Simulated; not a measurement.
Values for one crystal, relaxed and computed with DFT-PBEsol with PAW potentials; other levels are named.

- Volume per atom: 18.11 Å³
- Electronic character: metallic (no gap)
- Pressure derivative B′: 3.7
- Highest zone-centre frequency: 192 cm⁻¹
- Bulk modulus (Birch–Murnaghan fit): 199 GPa
- Zone-centre stability: unstable, softest mode 62i cm⁻¹
- Density of states at the Fermi level: 1.3 states/eV per atom (mean over ±0.08 eV)

### Question
Which compound is it?
(A) Mg, P6/mmm (Mg on 2e, Mg on 2d, Mg on 3f)
(B) Lu, hcp (Mg type)
(C) Ta, hcp (Mg type)
(D) Al, fcc (Cu type)

### Answer
C, Ta, hcp (Mg type)

Space group P6_3/mmc (hcp (Mg type)). The start of the workflow was typed in or built on a structure type; the Crystallography Open Database copy checked does not list it. It is not the phase usual at ambient conditions (space group No. 229). Symmetry was held in the PBEsol relaxation. No spin polarisation was allowed. As this level gives no gap, phonon frequencies hold no LO–TO term and depend on the k-mesh and smearing (Fermi–Dirac, 0.1 eV here). On the denser mesh and wider smearing of the elastic run this cell carries a stress of 0.5 GPa. Spin–orbit coupling is left out wherever it is not named.

Potentials: the earlier of the program's two PAW sets. The files were generated under PBE; for other functionals the program regenerates the frozen cores, and for LDA and PBEsol the local potential too.
